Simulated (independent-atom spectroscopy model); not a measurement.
# Rb₂NaYF₆: microprobe k-ratios

Material: Rb₂NaYF₆, density 3.745 g/cm³ (from a cell in the Crystallography Open Database). k-ratios are calculated against notional pure-element standards by Monte Carlo with 8000 tracks; absorption is included, secondary fluorescence is not, and H to Be give no line. Absorption of lines under 1 keV comes from tables that are poor there, so their k-ratios are uncertain by tens of per cent; lines near an edge of the matrix are ill-defined too.

Beam 20 keV at normal incidence, take-off angle 52.5°.

```
 line  mass share (%)  k-ratio  k / mass fraction  escaping fraction  mean depth (nm)
Rb Lα            43.1    0.360               0.84               0.67              800
Na Kα             5.8   0.0284               0.49               0.35              830
 Y Lα            22.4    0.139               0.62               0.50              790
 F Kα            28.7    0.111               0.39               0.23              840
```

Run: 1.0 s of CPU time on 1 thread of Intel(R) Xeon(R) Processor @ 2.60GHz (shared host), peak memory 0.87 GiB. The time includes the standards where they had not yet been cached.
